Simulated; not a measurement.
TiOs and its competing phases

Computed with DFT PBE, scalar-relativistic, plane waves, PAW. Settings: cutoff 420 eV, Γ-centred meshes spaced at most about 0.3 Å⁻¹, and about 0.25 Å⁻¹ or finer for metals (2π included), Gaussian smearing. No spin polarisation.

The zero of energy is the elements' standard structures at the same level; no fitted shifts are applied.

These are static total energies at zero pressure. These runs have no spin–orbit coupling, which can matter for Os.

The competitors are the elements and 3 reference phases of this chemical system (from databases or known types: Ti3Os, TiOs, TiOs3), relaxed at the same level; other known phases may be missing.

The candidate was reached from: MnSb type (P6_3/mmc).

```cif
data_structure
_symmetry_space_group_name_H-M 'P6_3/mmc'
_symmetry_Int_Tables_number 194
_cell_length_a 2.9229
_cell_length_b 2.9229
_cell_length_c 8.2594
_cell_angle_alpha 90.000
_cell_angle_beta 90.000
_cell_angle_gamma 120.000
_cell_volume 61.11
loop_
_atom_site_label
_atom_site_type_symbol
_atom_site_symmetry_multiplicity
_atom_site_Wyckoff_symbol
_atom_site_fract_x
_atom_site_fract_y
_atom_site_fract_z
_atom_site_occupancy
Ti1 Ti 2 a 0.00000 0.00000 0.00000 1
Os1 Os 2 c 0.66667 0.33333 0.75000 1
```

**Question.** Where does it stand against these competitors?

**Answer.** Not the lowest form: another structure of the same formula lies lower. Its formation energy is -0.226 eV/atom. The lowest competing phase at this composition is this:

| phase | space group | source | share of atoms | ΔE_f (eV/atom) |
| --- | --- | --- | --- | --- |
| TiOs | Pm-3m (No. 221) | COD | 1.0000 | -0.705 |

The candidate lies 0.48 eV/atom above this phase. The candidate matches no cell in the subsets of the Crystallography Open Database and the Materials Project at hand. The margin is far too high for a likely synthesis.
